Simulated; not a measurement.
CuI (zinc blende, F-43m) under volume change, the unnamed program at the LDA level (PAW), scaled uniformly.

```json
[
 {"V (Å³/atom)": "22.904", "E − E(relaxed) (meV/atom)": "43.8", "P (GPa)": "6.81", "gap on the k-mesh (eV)": "1.53"},
 {"V (Å³/atom)": "23.659", "E − E(relaxed) (meV/atom)": "18.2", "P (GPa)": "4.11", "gap on the k-mesh (eV)": "1.42"},
 {"V (Å³/atom)": "24.414", "E − E(relaxed) (meV/atom)": "4.3", "P (GPa)": "1.87", "gap on the k-mesh (eV)": "1.32"},
 {"V (Å³/atom)": "25.169", "E − E(relaxed) (meV/atom)": "0.0", "P (GPa)": "0.00", "gap on the k-mesh (eV)": "1.23"},
 {"V (Å³/atom)": "25.924", "E − E(relaxed) (meV/atom)": "[?]", "P (GPa)": "[?]", "gap on the k-mesh (eV)": "[?]"},
 {"V (Å³/atom)": "26.679", "E − E(relaxed) (meV/atom)": "14.2", "P (GPa)": "-2.85", "gap on the k-mesh (eV)": "1.06"},
 {"V (Å³/atom)": "27.434", "E − E(relaxed) (meV/atom)": "[?]", "P (GPa)": "[?]", "gap on the k-mesh (eV)": "[?]"}
]
```

What belongs in the gaps?


- 25.924, E − E(relaxed) (meV/atom): 3.8
- 25.924, P (GPa): -1.55
- 25.924, gap on the k-mesh (eV): 1.14
- 27.434, E − E(relaxed) (meV/atom): 30.3
- 27.434, P (GPa): -3.92
- 27.434, gap on the k-mesh (eV): 0.98

What does a third-order Birch–Murnaghan fit give for V₀, B₀ and B′?

V₀ = 25.17 Å³/atom, B₀ = 56.7 GPa, B′ = 5.1.

How does the gap respond to pressure near equilibrium?

dE_g/d ln V ≈ -3.1 eV, so dE_g/dP = −(dE_g/d ln V)/B₀ ≈ 54 meV/GPa (for the gap sampled on this mesh).

The LDA relaxation kept the symmetry of its start; phonons on a q-mesh show no instability. No spin polarisation was allowed. Spin–orbit coupling is left out wherever it is not named.

Potentials: the earlier of the program's two PAW sets. The files were generated under PBE; for other functionals the program regenerates the frozen cores, and for LDA and PBEsol the local potential too.
